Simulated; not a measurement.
KF (rock salt, Fm-3m) at seven volumes, plane-wave PAW PBE, scaled uniformly. One row is withheld.

```
V (Å³/atom)  P (GPa)  gap on the k-mesh (eV)
-----------  -------  ----------------------
18.119          3.43                    6.46
18.716          2.08                    6.28
19.313          0.95                    6.12
19.911          0.00                    5.96
20.508             ?                       ?
21.105         -1.47                    5.68
21.703         -2.03                    5.55
```

**Question.** Fit the shown pressures and predict the withheld one.

**Answer.** Third-order Birch–Murnaghan: P = (3/2)B₀(x^(7/2) − x^(5/2))[1 + (3/4)(B′ − 4)(x − 1)] with x = (V₀/V)^(2/3). Least squares on the six rows gives V₀ = 19.910 Å³/atom, B₀ = 28.98 GPa, B′ = 4.81. At V = 20.508, x = 0.9805 and P = -0.80 GPa. The run itself gave -0.80 GPa.

**Question.** Do the same for the gap.

**Answer.** A parabola in y = ln(V/V₀) gives E_g = 5.96 + (-5.0)y + (3)y² eV; at y = 0.0296 that is 5.82 eV. The run gave 5.82 eV.

Symmetry was held in the PBE relaxation.

Potentials: the earlier of the program's two PAW sets.
